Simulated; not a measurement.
How far is this SmH₃ from the hull?

Level of theory: DFT PBE, scalar-relativistic, plane waves, PAW, and for the lanthanide a 4f-in-core norm-conserving potential. Settings: cutoff 690 eV, Γ-centred meshes spaced at most about 0.3 Å⁻¹ (2π included), Gaussian smearing. No spin polarisation.

The zero of energy is the elements' standard structures at the same level (H₂ as a molecule); no fitted shifts are applied.

Temperature and zero-point effects are left out. With hydrogen, zero-point motion can shift formation energies by some tens of meV/atom.

The competitors are the elements and 2 reference phases of this chemical system (from databases or known types: SmH2, SmH3), relaxed at the same level; other known phases may be missing.

The candidate was reached from: random cell.

```
Sm H
1.0
     4.24232    0.00000    0.00000
     0.00000    4.24232    0.00000
     0.00000    0.00000    4.24232
Sm H
2 6
Direct
  0.00000 0.00000 0.00000
  0.50000 0.50000 0.50000
  0.25000 0.50000 0.00000
  0.75000 0.50000 0.00000
  0.00000 0.25000 0.50000
  0.00000 0.75000 0.50000
  0.50000 0.00000 0.25000
  0.50000 0.00000 0.75000
```

Task: Where does it stand against these competitors?

Result: Not the lowest form: another structure of the same formula lies lower. Its formation energy is -0.531 eV/atom. The lowest competing phase at this composition is this:

| phase | space group | source | share of atoms | ΔE_f (eV/atom) |
| --- | --- | --- | --- | --- |
| SmH3 | P-3c1 (No. 165) | Materials Project | 1.0000 | -0.573 |

The candidate lies 42 meV/atom above this phase (41 meV/atom from unrounded values). The candidate matches no cell in the subsets of the Crystallography Open Database and the Materials Project at hand. Such a margin is small enough for a metastable phase. Checks: no imaginary mode on a 2×2×2 q mesh. It has the A15 type.

The lanthanide is trivalent by construction, without f bands, f moments or other valences. The reference runs of the other elements, and any phases without the lanthanide, used 420 eV, which shifts energies against them by under 10 meV/atom. The lanthanide's reference is the lowest of its hcp, dhcp and fcc cells.
